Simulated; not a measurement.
In r²SCAN (plane waves, PAW), LiBeSb in the hexagonal phase (P6_3mc; Li on 2a, Be on 2b, Sb on 2b) relaxes to a = 4.161 Å, c = 6.771 Å. Against the elements it lies at -0.33 eV/atom, with no fitted shifts.

It is gapped at this level: 1.13 eV (indirect). The valence maximum lies at Γ and the conduction minimum at M (3 equivalent valleys). HSE06 on the same cell gives 1.34 eV. Gap from r²SCAN with spin–orbit coupling: 0.94 eV. The electron mass is 0.14, 1.4, 1.5 mₑ (principal values). The hole mass is 0.081, 0.92, 0.92 mₑ (principal values).

The bulk modulus is 58.0 GPa. The relaxed-ion elastic constants in GPa are C11 = 133, C12 = 30.6, C13 = 17.6, C33 = 127, C44 = 47.0. The elastic constants imply a Debye temperature near 428 K. Without the LO–TO term the highest mode at Γ lies at 457 cm^-1. Bader charges are Li +0.88, Be +1.34, Sb -2.22 e.

The workflow started from a Materials Project entry (that database holds measured and hypothetical structures alike); the Crystallography Open Database files this formula in space group No. 186, but the cells were not matched. Whether it is the stable phase at ambient conditions was not checked. Symmetry was held in the r²SCAN relaxation; its stability against distortions is not shown here. The references are the lowest solids computed at this level, not always the standard phases. Spin–orbit coupling is left out wherever it is not named.

Potentials: the later of the program's two PAW sets.
